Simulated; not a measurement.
Each is relaxed and computed with plane-wave PAW PBE. Which is the only one with a gap?
A. SiC, rock salt
B. SiC4, Pn-3m (Si on 2a, C on 8e)
C. AlRu2C, P6_3/mmc (Al on 2d, Ru on 4f, C on 2a)
D. IrC, P-6m2 (Ir on 1a, C on 1d)

B, SiC4, Pn-3m (Si on 2a, C on 8e). SiC4: gap 3.55 eV (indirect); SiC: metal; AlRu2C: metal; IrC: metal. Typed or built starts, not in the databases checked: SiC4, Pn-3m (Si on 2a, C on 8e); AlRu2C, P6_3/mmc (Al on 2d, Ru on 4f, C on 2a); IrC, P-6m2 (Ir on 1a, C on 1d). Not the usual ambient phase: SiC, rock salt. All cells were relaxed under the symmetry of their starts (and spin orders); stability against distortions was not tested throughout. Named crystals with no word on spin ran without spin polarisation. Spin–orbit coupling is left out wherever it is not named.

Potentials: the earlier of the program's two PAW sets.
